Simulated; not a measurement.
Relaxed hypothetical SiGe (wurtzite):

```xyz
8
Lattice="7.8010 0.0000 0.0000 -1.9503 3.3779 0.0000 3.9005 0.0000 6.4437" Properties=species:S:1:pos:R:3 pbc="T T T"
Ge     9.7513     1.1260     6.4412
Ge     5.8508     1.1260     6.4412
Ge     7.8010     2.2520     3.2194
Ge     3.9005     2.2520     3.2194
Si     1.9503     1.1260     4.0310
Si     5.8508     1.1260     4.0310
Si     0.0000     2.2520     0.8092
Si     3.9005     2.2520     0.8092
```

The atoms are displaced by Q × the pattern below (from a DFPT mode at L = (0.5, 0.0, 0.5), largest move 1; Q in Å), at fixed cell. It is one choice among 2 degenerate patterns. (q is in reciprocal vectors of the primitive cell; the cell shown is doubled to hold the pattern.)

```tsv
atom	x	y	z
Ge1	0.500	-0.866	0.000
Ge2	-0.500	0.866	0.000
Ge3	-0.003	0.005	0.000
Ge4	0.003	-0.005	0.000
Si5	0.034	-0.058	0.000
Si6	-0.034	0.058	0.000
Si7	-0.460	0.796	0.000
Si8	0.460	-0.796	0.000
```

Method: PBEsol (plane waves to 420 eV, PAW, scalar-relativistic). k mesh 10×10×10 (Γ-centred), Fermi-Dirac smearing 0.05 eV. E stands for the smeared free energy. SiGe was placed on the wurtzite prototype; in this space group it isn't among the measured cells at hand, so it is a hypothetical phase, unless it forms under other conditions. SiGe was relaxed with its symmetry unable to fall. The zero of ΔE is the undisplaced structure.

```
Q (Å)    ΔE (meV/cell)
-------  -------------
-0.2800       withheld
-0.2333          164.8
-0.1867          102.5
-0.1400           56.2
-0.0933           24.4
-0.0467            6.0
0.0000             0.0
0.0467             6.0
0.0933            24.4
0.1400            56.2
0.1867           102.5
0.2333           164.8
0.2800        withheld
```

Question: Fit an even polynomial form (powers 2, 4) to the given rows and predict ΔE at Q = -0.2800.

Answer: Least squares on the 11 given rows: ΔE = (2777)·Q² + (4618)·Q⁴, in meV/cell with Q in Å; root-mean-square residual 0.07 meV/cell. At -0.2800 the fit gives 246.1 meV/cell; the calculation gives 244.2 meV/cell, so the extrapolation is off by 1.9 (+0.8 %). The quadratic term alone would give 217.7 meV/cell.

(A displaced cell: forces are minus the slopes of the energy, force constants its curvatures, and phonons follow from these.)
